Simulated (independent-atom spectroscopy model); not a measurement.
# Electron backscattering and penetration of Er₃Si₂Ni₆

Material: Er₃Si₂Ni₆, density 9.101 g/cm³ (from a DFT-relaxed cell). Monte Carlo simulation with 6000 electron tracks, free-atom Dirac elastic cross sections and the Joy-Luo stopping power; no straggling, secondaries or channelling.

Input settings:

```yaml
task: "sem"
elements: ["Er", "Si", "Ni"]
counts: [3, 2, 6]
density: 9.101   # g/cm^3
beam_energy: [2, 15, 30]   # keV
tilt: 60   # deg
```

Beam tilt 60° from the normal.

```csv
beam (keV),backscatter coefficient,mean exit energy / beam energy,depth holding 99 % of tracks (nm),median deposition depth (nm),radius holding 90 % of exits (nm)
2,0.51,0.74,28,6.2,17
15,0.57,0.80,580,150,340
30,0.57,0.81,1800,480,1100
```

Run: 0.82 s of CPU time on 1 thread of Intel(R) Xeon(R) Processor @ 2.60GHz (shared host), peak memory 0.87 GiB.
